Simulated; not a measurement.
An unnamed-code run. Input:

Unnamed-code input:
```yaml
crystal:
  lattice:
    - [1.5078282784, 0.8705450624, 5.7744256726]
    - [-1.5078282784, 0.8705450624, 5.7744256726]
    - [0.0, -1.7410901249, 5.7744256726]
  atoms:
    - { symbol: Al, position: [0.1929409273, 0.1929409273, 0.1929409273] }
    - { symbol: Al, position: [0.6932891702, 0.6932891702, 0.6932891702] }
    - { symbol: O, position: [0.0282070233, 0.0282070233, 0.0282070233] }
    - { symbol: O, position: [0.5821206719, 0.5821206719, 0.5821206719] }
    - { symbol: O, position: [0.8064592073, 0.8064592073, 0.8064592073] }
kpoints:
  mp_grid: { grid: [11, 11, 11] }
  band_path:
    path:
      - [[0.0, 0.0, 0.0], [0.5, 0.5, 0.5], [0.8181812042, 0.1818187958, 0.5]]  # Γ-T-H_2
      - [[0.5, -0.1818187958, 0.1818187958], [0.5, 0.0, 0.0], [0.0, 0.0, 0.0], [0.3409093979, -0.3409093979, 0.0]]  # H_0-L-Γ-S_0
      - [[0.6590906021, 0.0, 0.3409093979], [0.5, 0.0, 0.5], [0.0, 0.0, 0.0]]  # S_2-F-Γ
      - [VBM, CBM]
    npoints: 16
basis: { xc_grid: 2 }
hamiltonian:
  xc: pbesol
  pseudopotentials: { kind: paw }
scf:
  n_extra_bands: 10
  convergence: { dr2_threshold: 0.0000000001 }
  occupations: { method: fixed }
checkpoint: { write: static.run }
output:
  forces: true
  stress: true
  eigenvalues: true
  cutoff_correction: 700 eV
  dos:
    e_range: [-15.0, 12.0]
    de: 0.05
    nscf_kmesh: { grid: [16, 16, 16] }
    projected: { site_lists: { cell: [Al, O] } }
```

Output (shortened):

```
basis.fft_grid_basis auto: the FFT boxes are laid along the combinations [[1, 0, -1], [0, 1, -1], [0, 0, 1]] of the cell's own vectors, 3.016, 3.016 and 6.031 …
Pseudopotentials: kind: paw
Pseudopotential: Al, paw, valence charge 3
Pseudopotential: O, paw, valence charge 6
Functional definition: PBEsol
Crystal: 5 atoms, lattice volume = 45.478 Å³
Basis set: ecut = 420 eV, 877 PW (Γ), FFT grids on a1−a3, a2−a3, a3, exchange–correlation on 48×48×90 points (8 copies of the dense FFT grid, shifted against one another)
Bands: 22, of which v1, the nominal top of the filled ones, is band 12 counted from 1 (11 counted from 0)
Symmetry: 6 space group operations
Space group: R3m (ITA 160), of the structure as read, at distance tolerance 3.6e-5 Å
k-points: 146 of 1331 (time reversal used)
PAW frozen core: Al, regenerated for the run's functional, and the local potential with it
PAW frozen core: O, regenerated for the run's functional, and the local potential with it
Initial wavefunctions: pseudopotential atomic-orbital guess
Eigensolver: davidson
Functional: x = pbesol(κ = 0.804, μ = 0.12345679012345678), c = pbesol(β = 0.046)
SCF iter   1: F=—  HF=-2738.904840 eV  |F-HF|=—  |Δ(HF+E_count)|=         —  Δρ=1.42e-2  dr2=7.22e-2  ethr=1.77e-3  ⟨swp⟩=5.0  Hψ=14043  notcnv=0  defer=1145
all-band conjugate gradients solve this SCF's bands
preconditioner: auto → none
SCF iter   2: F=—  HF=-2738.886893 eV  |F-HF|=—  |Δ(HF+E_count)|=   1.79e-2  Δρ=5.93e-3  dr2=1.02e-2  ethr=3.01e-4  ⟨swp⟩=2.6  Hψ=6150  notcnv=0  defer=1168
SCF iter   3: F=—  HF=-2738.883750 eV  |F-HF|=—  |Δ(HF+E_count)|=   3.14e-3  Δρ=8.31e-4  dr2=1.60e-4  ethr=4.25e-5  ⟨swp⟩=2.2  Hψ=4337  notcnv=0  defer=1168
SCF iter   4: F=—  HF=-2738.883814 eV  |F-HF|=—  |Δ(HF+E_count)|=   6.44e-5  Δρ=4.75e-4  dr2=5.84e-5  ethr=6.65e-7  ⟨swp⟩=2.5  Hψ=4253  notcnv=0  defer=1117
SCF iter   5: F=—  HF=-2738.883801 eV  |F-HF|=—  |Δ(HF+E_count)|=   1.28e-5  Δρ=5.99e-5  dr2=9.56e-7  ethr=2.43e-7  ⟨swp⟩=3.0  Hψ=4379  notcnv=0  defer=465
SCF iter   6: F=—  HF=-2738.883801 eV  |F-HF|=—  |Δ(HF+E_count)|=   1.41e-7  Δρ=2.39e-5  dr2=2.02e-7  ethr=3.99e-9  ⟨swp⟩=2.3  Hψ=3961  notcnv=0  defer=451
SCF iter   7: F=—  HF=-2738.883801 eV  |F-HF|=—  |Δ(HF+E_count)|=   7.86e-9  Δρ=1.08e-5  dr2=2.10e-8  ethr=8.41e-10  ⟨swp⟩=2.3  Hψ=3947  notcnv=0  defer=451
SCF iter   8: F=—  HF=-2738.883801 eV  |F-HF|=—  |Δ(HF+E_count)|=   4.85e-9  Δρ=2.50e-6  dr2=1.01e-9  ethr=8.75e-11  ⟨swp⟩=2.3  Hψ=4496  notcnv=0  defer=451
SCF iter   9: F=-2738.883801 eV  HF=-2738.883801 eV  |F-HF|=3.32e-11  |Δ(HF+E_count)|=  7.48e-10  Δρ=4.35e-7  dr2=3.09e-11  ethr=1.00e-12  ⟨swp⟩=9.1  Hψ=18350  notcnv=0
SCF 1 converged in 9 iterations: F = -2738.883801 eV  dr2 = 3.09e-11
NSCF: frozen V_eff on 32 k-points
NSCF: frozen V_eff on 32 k-points
NSCF: frozen V_eff on 7 k-points
NSCF: frozen V_eff on 3 k-points
NSCF: frozen V_eff on 3 k-points
NSCF: frozen V_eff on 3 k-points
NSCF: frozen V_eff on 3 k-points
NSCF: frozen V_eff on 3 k-points
NSCF: frozen V_eff on 132 k-points
NSCF: frozen V_eff on 417 k-points
SCF converged after 9 iterations
Free energy (F): -2738.883801 eV
Harris-Foulkes:  -2738.883801 eV  (|F-HF|=3.32e-11)
Internal energy: -2738.883801 eV  (E = F + TS)
E sigma→0 (E₀):  -2738.883801 eV
Estimated correction to a cutoff of 700 eV: -0.020406 eV
Fermi energy:    7.609696 eV
--- Per-component energies (eV) ---
  E_band       = 15.023243
  E_kinetic    = 586.881419
  E_local      = -1034.749840  (includes V_loc(G=0)·N_el)
  E_nonlocal   = 163.664315
  E_hartree    = 380.355581
  E_xc         = -301.954253
  E_vxc        = -344.993507  (∫ρ·V_xc dr)
  E_paw        = -1368.383907  (= ΣΔE_a)
  E_vpaw       = -116.497876  (= ΣTr[D̂ρ^β])
  E_aug_tail   = 0.007583  (compensation charges beyond the density's cutoff)
  E_ewald      = -1164.848840
  E_core_change = 0.144142  (= ΣΔE_core)
  E_smearing   =  0.000000  (= −TS)
  E_closure    =  0.000000  (closes the sum)
  Σ components = -2738.883801   (vs F -2738.883801, Δ=0.00e0)
  [band-id]    e_kinetic+e_local+e_nonlocal+2·e_hartree+e_vxc+e_vpaw+e_augmentation_tail = 15.023255   (vs E_band 15.023243, Δ=1.22e-5)
--- Forces (eV/Å), atoms counted from 1 ---
  atom   1  Al     0.00000000     0.00000000     0.00035811
  atom   2  Al     0.00000000     0.00000000    -0.00025223
  atom   3  O      0.00000000     0.00000000     0.00049759
  atom   4  O      0.00000000     0.00000000    -0.00037541
  atom   5  O      0.00000000     0.00000000    -0.00022724
  max |Σ_I F_I| component: 8.29e-7 eV/Å
--- Stress (GPa, compression-positive) ---
        0.006352       0.000000       0.000000
        0.000000       0.006352       0.000000
        0.000000       0.000000       0.006607
  P = ⅓ Tr σ = 0.0064 GPa (0.064 kbar)
  The stress holds the Pulay correction. Without it, at fixed plane waves, as pw.x and ABINIT print it: P = -0.8834 GPa
  The stress includes an estimate of the error left by incomplete SCF convergence (largest component 0.0000 GPa).
--- Band table (eV; the first three rows and the last of 146) ---
  k-point 0: bands = ["-12.0910", "-10.3344", "-9.2088", "2.5700", "3.1551", "3.7575", "3.7575", "5.6923", "5.6923", "6.5824", "6.5824", "7.6097", "11.6806", "15.1026", "15.2631", "19.8946", "19.8946", "21.1963", "21.3453", "21.3453", "23.2506", "23.3691"]
  k-point 1: bands = ["-12.0055", "-10.2882", "-9.1741", "2.3473", "3.0921", "3.7040", "3.7607", "5.5429", "5.5897", "6.2550", "6.5919", "7.4951", "12.1658", "15.3317", "15.5024", "19.5645", "20.1487", "20.3530", "21.4742", "21.5718", "22.7152", "23.5350"]
  k-point 2: bands = ["-11.7634", "-10.1579", "-9.0896", "1.8196", "2.8316", "3.5655", "3.6943", "5.0291", "5.3446", "5.8789", "6.5913", "7.2106", "13.1763", "15.6026", "16.2270", "18.9515", "19.6310", "20.8591", "20.8638", "22.0411", "22.1516", "23.8144"]
  k-point 145: bands = ["-11.7580", "-10.9015", "-8.7510", "1.6612", "3.3598", "3.6839", "4.9831", "5.2417", "5.6845", "6.0846", "6.5140", "6.7800", "13.3371", "14.1541", "15.4350", "19.5707", "20.0679", "20.6513", "21.6451", "21.8127", "22.8621", "23.4375"]
  band table: 22 of 22 bands, residual norms ≤ 1.0e-3 eV
```

Cost: roughly 29 core-seconds on shared cores.

The workflow started from a Materials Project entry (that database holds measured and hypothetical structures alike); the Crystallography Open Database copy checked does not list it. It is not the phase usual at ambient conditions (space group No. 167). The PBEsol relaxation kept the symmetry of its start; whether a distortion lowers the energy is not shown.

Potentials: the later of the program's two PAW sets.

The unnamed code is a plane-wave DFT program.
